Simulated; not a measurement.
Starting cell, MoSe₂ (2H-MoS2 type, space group P6_3/mmc):

```yaml
crystal:
  lattice:
    - [3.30492, 0.00000, 0.00000]
    - [-1.65246, 2.86214, 0.00000]
    - [0.00000, 0.00000, 13.09141]
  atoms:
    - { symbol: Mo, position: [0.33333, 0.66667, 0.25000] }
    - { symbol: Mo, position: [0.66667, 0.33333, 0.75000] }
    - { symbol: Se, position: [0.33333, 0.66667, 0.62343] }
    - { symbol: Se, position: [0.66667, 0.33333, 0.12343] }
    - { symbol: Se, position: [0.66667, 0.33333, 0.37657] }
    - { symbol: Se, position: [0.33333, 0.66667, 0.87657] }
```

Scan: atom 4 (Se, nearest neighbour Mo at 2.527 Å; its periodic images, 3.3 Å or more away, move with it) is displaced along Cartesian [111], direction (0.577, 0.577, 0.577) in Cartesian axes, by s. The other atoms stay.

Method: r2SCAN+rVV10 (plane waves to 500 eV, PAW, scalar-relativistic). k mesh 9×9×2 (Γ-centred), Fermi-Dirac smearing 0.05 eV. E stands for the smeared free energy. Left out: 2 of 11 points, with atoms too close for the PAW data. As the smearing reaches across the gap at some points, energies and forces of such displacements shift with the k mesh and the smearing. MoSe2 is run without spin polarisation. MoSe2 was relaxed with its symmetry unable to fall. The PAW data are the program's earlier set. The zero of ΔE is the undisplaced structure. The last digit holds for this mesh only.

```
s (Å)   ΔE (meV/cell)
------  -------------
-0.760         1523.3
-0.608         1128.0
-0.456          733.1
-0.304          376.8
-0.152       withheld
0.000             0.0
0.152           149.8
0.304           708.5
0.456          1899.8
```

Task: Fit a polynomial form (powers 2, 3, 4) to the given rows and predict ΔE at s = -0.152.

Result: Least squares on the 8 given rows: ΔE = (5767)·s² + (6113)·s³ + (2636)·s⁴, in meV/cell with s in Å; root-mean-square residual 8.65 meV/cell. At -0.152 the fit gives 113.2 meV/cell; the calculation gives 109.3 meV/cell, so the interpolation is off by 3.9 (+3.6 %). The quadratic term alone would give 133.2 meV/cell.

(For displaced atoms, the force is minus the slope of the energy, and its curvature is a force constant, which sets phonon frequencies.)
